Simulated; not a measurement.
**RbZn$_{4}$As$_{3}$: settings compared**

Run with:

```bash
dft run input.yaml --threads 1 --pin off --max-ram 2560MiB --backend cpu --events-out ev --progress --plain --runs-dir out
```

Input:

```yaml
crystal:
  lattice:
    - [4.21633649, 0.02113522, -0.00685519]
    - [0.02113522, 4.29741284, -0.04724158]
    - [-0.01701806, -0.11727173, 10.18716628]
  atoms:
    - { symbol: Rb, position: [0.991107, 0.994713, 0.498736] }
    - { symbol: Zn, position: [0.066048, 0.427053, 0.170973] }
    - { symbol: Zn, position: [0.487775, 0.988027, 0.16025] }
    - { symbol: Zn, position: [0.983393, 0.475369, 0.825589] }
    - { symbol: Zn, position: [0.515476, 0.026315, 0.825786] }
    - { symbol: As, position: [0.472637, 0.477777, 0.313523] }
    - { symbol: As, position: [0.548195, 0.496402, 0.7089] }
    - { symbol: As, position: [0.035502, 0.962188, 0.984641] }
kpoints:
  mp_grid: { grid: [4, 4, 2], shift: [0.5, 0.0, 0.0] }
magnetization:
  spin_polarized: false
scf:
  occupations: { method: fermi_dirac, width: 0.0126 }
hamiltonian:
  pseudopotentials: { kind: paw }
  xc: r2scan
basis:
  ecutwfc: 500
output:
  forces: true
  stress: true
  eigenvalues: true
```

Origin of the cell: a known structure type with other elements, at an estimated volume, so it need not be a known compound.

Output of this run (shortened):

```
SCF iter   1: F=—  HF=-31176.394506 eV  Δρ=1.42e-2  dr2=2.02e-1  dr2_τ=1.50e-2  defer=7
SCF iter   2: F=—  HF=-31176.380261 eV  Δρ=2.49e-3  dr2=1.76e-2  dr2_τ=8.42e-4  defer=75
SCF iter   3: F=—  HF=-31176.376114 eV  Δρ=3.14e-3  dr2=1.20e-2  dr2_τ=7.99e-5  defer=43
SCF iter   4: F=—  HF=-31176.375474 eV  Δρ=1.04e-3  dr2=2.41e-3  dr2_τ=1.82e-5  defer=43
SCF iter   5: F=—  HF=-31176.375116 eV  Δρ=2.89e-4  dr2=2.29e-4  dr2_τ=2.06e-6  defer=43
SCF iter   6: F=—  HF=-31176.375223 eV  Δρ=1.26e-4  dr2=3.12e-5  dr2_τ=2.70e-7  defer=43
SCF iter   7: F=—  HF=-31176.375224 eV  Δρ=7.76e-5  dr2=8.04e-6  dr2_τ=9.19e-8  defer=43
SCF iter   8: F=—  HF=-31176.375222 eV  Δρ=1.85e-5  dr2=7.19e-7  dr2_τ=5.95e-9  defer=43
SCF iter   9: F=-31176.375222 eV  HF=-31176.375222 eV  Δρ=5.36e-6  dr2=8.32e-8  dr2_τ=7.34e-10
SCF 1 converged in 9 iterations: F = -31176.375222 eV  dr2 = 8.32e-8
SCF converged after 9 iterations
Free energy (F): -31176.375222 eV
Harris-Foulkes:  -31176.375222 eV  (|F-HF|=2.78e-8)
Internal energy: -31176.375222 eV  (E = F + TS)
E sigma→0 (E₀):  -31176.375222 eV
Fermi energy:    8.070813 eV
--- Per-component energies (eV) ---
  E_band       = -833.280123
  E_kinetic    = 1024.024539
  E_local      = -15477.815086  (includes V_loc(G=0)·N_el)
  E_nonlocal   = 630.053792
  E_hartree    = 7294.351452
  E_xc         = -842.952772
  E_vxc        = -618.214856  (∫ρ·V_xc dr)
  E_paw        = -15574.683321  (= ΣΔE_a)
  E_vpaw       = -1013.310510  (= ΣTr[D̂ρ^β])
  E_aug_tail   = -0.000221  (compensation charges beyond the density's cutoff)
  E_vtau       = 33.269103  (kinetic-family band-sum trace: ∫τ·v_τ [+ j·A + Jᵃ·Aᵃ] dr)
  E_ewald      = -8224.103981
  E_core_change = -5.249626  (= ΣΔE_core)
  E_smearing   = -0.000000  (= −TS)
  Σ components = -31176.375222   (vs F -31176.375222, Δ=0.00e0)
--- Forces (eV/Å), atoms counted from 1 ---
  atom   1  Rb     0.029289    -0.085247     0.022723
  atom   2  Zn    -1.856879     0.144906    -0.982015
  atom   3  Zn     0.433782    -0.482741     0.059080
  atom   4  Zn     2.350020    -0.074325     1.604218
  atom   5  Zn    -0.231029    -0.723438     0.726983
  atom   6  As     1.655391     0.332613    -0.432913
  atom   7  As    -2.247672     0.728250    -1.718475
  atom   8  As    -0.132855     0.159994     0.720418
  max |Σ_I F_I| component: 4.74e-5 eV/Å
--- Stress (GPa, compression-positive) ---
        1.695292      -0.382968       4.322467
       -0.382968      -2.008925      -0.177284
        4.322466      -0.177284       0.455490
  P = ⅓ Tr σ = 0.0473 GPa (0.473 kbar)
```

The same input was run again with these changes:

1. `magnetization` { spin_polarized: false } → { spin_polarized: true } (starts: flip); typed moments: none
2. `crystal.symmetry` default → { detect: false }
3. `kpoints.mp_grid.grid` [4, 4, 2] → [1, 1, 1]; `scf.occupations.width` 0.0126 → default; `scf.occupations.method` fermi_dirac → tetrahedron_uncorrected
4. `accuracy` default → medium

```json
{"run": "base", "end": "converged", "SCF iterations": "9", "P (GPa)": "0.05", "max force component (eV/Å)": "2.350", "gap on mesh (eV)": "0.96", "moment (μB)": "–", "ΔE(σ→0) (meV/atom)": "0"}
{"run": "1", "end": "converged", "SCF iterations": "13", "P (GPa)": "0.05", "max force component (eV/Å)": "2.350", "gap on mesh (eV)": "0.96", "moment (μB)": "0.00", "ΔE(σ→0) (meV/atom)": "0.00"}
{"run": "2", "end": "converged", "SCF iterations": "9", "P (GPa)": "0.05", "max force component (eV/Å)": "2.350", "gap on mesh (eV)": "0.96", "moment (μB)": "–", "ΔE(σ→0) (meV/atom)": "0.00"}
{"run": "3", "end": "converged", "SCF iterations": "11", "P (GPa)": "2.46", "max force component (eV/Å)": "2.266", "gap on mesh (eV)": "1.52", "moment (μB)": "–", "ΔE(σ→0) (meV/atom)": "266.88"}
{"run": "4", "end": "converged", "SCF iterations": "9", "P (GPa)": "0.05", "max force component (eV/Å)": "2.350", "gap on mesh (eV)": "0.96", "moment (μB)": "–", "ΔE(σ→0) (meV/atom)": "0.00"}
```

Energies are compared only where functional, datasets, charge and starting cell are the same.

Not properties of the system: run 3 (too coarse or loose: `kpoints.mp_grid.grid` = [1, 1, 1]).

Run 1: spin is on but no moment was typed.

Time of the base run: 48 s of wall time on 1 CPU thread(s) of a shared host, from the program's own first density.
